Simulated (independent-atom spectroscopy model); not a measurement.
X-ray reflectivity of TiSi₂ / GaAs

Calculated: specular X-ray reflectivity by Parratt recursion with Névot-Croce roughness and Henke factors; no beam divergence or background; θ is the grazing angle of incidence, not 2θ. Photon energy 10000 eV; layers from the top.

| layer | density (g/cm³) | thickness (nm) | roughness of its top (nm) |
| --- | --- | --- | --- |
| TiSi₂ | 3.81 | 22.3 | 0.28 |
| GaAs | 5.32 | substrate | 0.8 |

| θ (°) | log₁₀ R |
| --- | --- |
| 0.09 | -0.01 |
| 0.13 | -0.02 |
| 0.17 | -0.03 |
| 0.21 | -0.07 |
| 0.25 | -0.88 |
| 0.29 | -1.16 |
| 0.33 | -1.84 |
| 0.37 | -1.78 |
| 0.41 | -2.03 |
| 0.45 | -2.46 |
| 0.49 | -2.47 |
| 0.53 | -2.51 |
| 0.57 | -2.81 |
| 0.61 | -3.02 |
| 0.65 | -2.97 |
| 0.69 | -3.07 |
| 0.73 | -3.33 |
| 0.77 | -3.42 |
| 0.81 | -3.39 |
| 0.85 | -3.51 |
| 0.89 | -3.72 |
| 0.93 | -3.76 |
| 0.97 | -3.75 |
| 1.01 | -3.87 |
| 1.05 | -4.03 |
| 1.09 | -4.06 |
| 1.13 | -4.07 |
| 1.17 | -4.18 |
| 1.21 | -4.31 |
| 1.25 | -4.33 |
| 1.29 | -4.36 |
| 1.33 | -4.46 |
| 1.37 | -4.56 |
| 1.41 | -4.59 |
| 1.45 | -4.63 |
| 1.49 | -4.71 |
| 1.53 | -4.79 |
| 1.57 | -4.83 |
| 1.61 | -4.87 |
| 1.65 | -4.95 |

The reflectivity stays below one half from 0.25° on. Away from its ends the grid shows 3 minima deeper than 0.02 in log₁₀ R, and log₁₀ R is -4.9 at 1.65°. Above the critical angle this step would barely resolve the fastest fringes.
